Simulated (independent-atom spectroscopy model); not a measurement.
# X-ray reflectivity of ZrN / BN / Si

Simulated: specular X-ray reflectivity by Parratt recursion with Névot-Croce roughness and Henke factors; no beam divergence or background; θ is the grazing angle of incidence, not 2θ. Photon energy 17479.3 eV; layers from the top.

```
layer  density (g/cm³)  thickness (nm)  roughness of its top (nm)
  ZrN             6.13            9.55                       0.79
   BN             1.98              16                       0.79
   Si             2.33       substrate                       0.33
```

```tsv
θ (°)	log₁₀ R
0.07	-0.01
0.09	-0.01
0.11	-0.10
0.13	-0.16
0.15	-0.32
0.17	-0.56
0.19	-0.83
0.21	-1.23
0.23	-1.88
0.25	-2.74
0.27	-2.83
0.29	-2.61
0.31	-2.38
0.33	-2.29
0.35	-2.40
0.37	-2.64
0.39	-2.92
0.41	-3.19
0.43	-3.66
0.45	-4.76
0.47	-4.05
0.49	-3.72
0.51	-3.72
0.53	-3.76
0.55	-3.73
0.57	-3.80
0.59	-4.08
0.61	-4.60
0.63	-5.04
0.65	-5.20
0.67	-5.79
0.69	-5.28
0.71	-4.83
0.73	-4.80
0.75	-5.05
0.77	-5.30
0.79	-5.26
0.81	-5.36
0.83	-5.87
0.85	-8.72
```

The reflectivity stays below one half from 0.15° on. Away from its ends the grid shows 5 minima deeper than 0.02 in log₁₀ R, and log₁₀ R is -8.7 at 0.85°. Above the critical angle this step would barely resolve the fastest fringes.
